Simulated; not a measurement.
A starting guess for BP:

```
CELL_PARAMETERS angstrom
      0.00000     2.29588     2.29588
      2.29588     0.00000     2.29588
      2.29588     2.29588     0.00000
ATOMIC_POSITIONS crystal
  P  0.75000 0.75000 0.75000
  B  0.00000 0.00000 0.00000
```

Problem. What pressure does plane-wave PAW PBEsol find here?

Solution. -7.3 GPa.

Problem. Cell and atoms are relaxed under the start's symmetry. What changes?

Solution. The volume shrinks by 4.6 % and the energy changes by -13 meV/atom; space group F-43m. Structure at the end of this first relaxation, on a 9×9×9 k-mesh:
```
CELL_PARAMETERS angstrom
      0.00000     2.26032     2.26032
      2.26032     0.00000     2.26032
      2.26032     2.26032     0.00000
ATOMIC_POSITIONS crystal
  P  0.75000 0.75000 0.75000
  B  0.00000 0.00000 0.00000
```

The cell was relaxed with PBEsol under the symmetry of its start.

Potentials: the later of the program's two PAW sets.
